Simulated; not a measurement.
Relaxed ZrSi2 (C49 type, space group Cmcm):

```yaml
crystal:
  lattice:
    - [1.85229, -7.39763, 0.00000]
    - [1.85229, 7.39763, 0.00000]
    - [0.00000, 0.00000, 3.67900]
  atoms:
    - { symbol: Si, position: [0.94686, 0.05314, 0.75000] }
    - { symbol: Si, position: [0.05314, 0.94686, 0.25000] }
    - { symbol: Si, position: [0.24979, 0.75021, 0.75000] }
    - { symbol: Si, position: [0.75021, 0.24979, 0.25000] }
    - { symbol: Zr, position: [0.60539, 0.39461, 0.75000] }
    - { symbol: Zr, position: [0.39461, 0.60539, 0.25000] }
```

Calculation: PBE (plane waves to 420 eV, PAW, scalar-relativistic). k mesh 10×10×10 (Γ-centred), Fermi-Dirac smearing 0.05 eV. With partly filled bands, energies and forces of such displacements shift with the k mesh and the smearing. Relaxed ZrSi2 has the space group of a phase filed in the COD or a table of measured cells, and wasn't matched to it further. The PAW data are the program's earlier set. ZrSi2 is run without spin polarisation. ZrSi2 was relaxed with its symmetry unable to fall.

One atom of the cell was then moved (with its periodic images), all else fixed, and the forces (eV/Å) came out as:

```tsv
atom	Fx	Fy	Fz
Si1	0.000	4.341	5.861
Si2	0.000	-5.338	-7.655
Si3	0.000	0.102	-0.101
Si4	0.000	0.189	0.112
Zr5	0.000	0.126	1.724
Zr6	0.000	0.580	0.059
```

Task: Which atom was moved, and by which vector (Å)?

Result: Si2, by (0.00, 0.31, 0.36), 0.48 Å in all.

(For displaced atoms, the force is minus the slope of the energy, and its curvature is a force constant, which sets phonon frequencies.)
